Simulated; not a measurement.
TaRu:
```xyz
2
Lattice="3.1733 0.0000 0.0000 0.0000 3.1733 0.0000 0.0000 0.0000 3.1733" Properties=species:S:1:pos:R:3 pbc="T T T"
Ta     1.5866     1.5866     1.5866
Ru     0.0000     0.0000     0.0000
```

Relaxed with PBE.

**Question.** Map the valence electron density (e/Å³), cut off at 4 on the plane through (0.500, 0.500, 0.500) spanned by u = [1, 0, 0] and v = [0, 1, 1] in lattice vectors, from PBE in a plane-wave PAW code.

**Answer.** x is the fraction of u, y of v (the angle between them is 90°; rows are the nearest grid lines); atoms in the plane: Ta at (0.00, 0.00), Ru at (0.50, 0.50).
```
y \ x   0.000  0.0625  0.188  0.250  0.375  0.438  0.562  0.625  0.750  0.812  0.938   1.00
------  -----  ------  -----  -----  -----  -----  -----  -----  -----  -----  -----  -----
1.00     3.08    3.86   3.44   1.67  0.308  0.242  0.242  0.308   1.67   3.44   3.86   3.08
0.909    4.00    4.00   2.31   1.03  0.286  0.245  0.245  0.286   1.03   2.31   4.00   4.00
0.864    3.32    3.04   1.28  0.605  0.279  0.256  0.256  0.279  0.605   1.28   3.04   3.32
0.773   0.549   0.512  0.379  0.350  0.356  0.370  0.370  0.356  0.350  0.379  0.512  0.549
0.682   0.262   0.270  0.360  0.490   1.12   1.57   1.57   1.12  0.490  0.360  0.270  0.262
0.636   0.250   0.261  0.427  0.719   2.83   4.00   4.00   2.83  0.719  0.427  0.261  0.250
0.545   0.244   0.264  0.599   1.60   4.00   4.00   4.00   4.00   1.60  0.599  0.264  0.244
0.455   0.244   0.264  0.599   1.60   4.00   4.00   4.00   4.00   1.60  0.599  0.264  0.244
0.364   0.250   0.261  0.427  0.719   2.83   4.00   4.00   2.83  0.719  0.427  0.261  0.250
0.318   0.262   0.270  0.360  0.490   1.12   1.57   1.57   1.12  0.490  0.360  0.270  0.262
0.227   0.549   0.512  0.379  0.350  0.356  0.370  0.370  0.356  0.350  0.379  0.512  0.549
0.136    3.32    3.04   1.28  0.605  0.279  0.256  0.256  0.279  0.605   1.28   3.04   3.32
0.0909   4.00    4.00   2.31   1.03  0.286  0.245  0.245  0.286   1.03   2.31   4.00   4.00
0.000    3.08    3.86   3.44   1.67  0.308  0.242  0.242  0.308   1.67   3.44   3.86   3.08
```

The density is the valence pseudo-density with augmentation charge, so density and ELF within about 1 Å of a nucleus are not all-electron values.

Space group Pm-3m (CsCl type). The first step of the workflow began from a Materials Project structure, measured or hypothetical; the Crystallography Open Database files this formula in space group No. 221, but the cells were not matched. Whether it is the stable phase at ambient conditions was not checked. The PBE relaxation kept the symmetry of its start. At this level the phase is mechanically unstable. No spin polarisation was allowed. Spin–orbit coupling is left out wherever it is not named.

Potentials: the later of the program's two PAW sets.
